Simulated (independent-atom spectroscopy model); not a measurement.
# Electron backscattering and penetration of V₄GeS₈

Material: V₄GeS₈, density 3.888 g/cm³ (from a DFT-relaxed cell). Monte Carlo simulation with 6000 electron tracks, free-atom Dirac elastic cross sections and the Joy-Luo stopping power; no straggling, secondaries or channelling.

Input settings:

```yaml
task: "sem"
elements: ["V", "Ge", "S"]
counts: [4, 1, 8]
density: 3.888   # g/cm^3
beam_energy: [2, 3, 25]   # keV
tilt: 60   # deg
```

Beam tilt 60° from the normal.

```tsv
beam (keV)	backscatter coefficient	mean exit energy / beam energy	depth holding 99 % of tracks (nm)	median deposition depth (nm)	radius holding 90 % of exits (nm)
2	0.45	0.71	49	12	32
3	0.44	0.73	91	23	61
25	0.45	0.75	3000	820	2100
```

Run: 0.93 s of CPU time on 1 thread of Intel(R) Xeon(R) Processor @ 2.60GHz (shared host), peak memory 0.87 GiB.
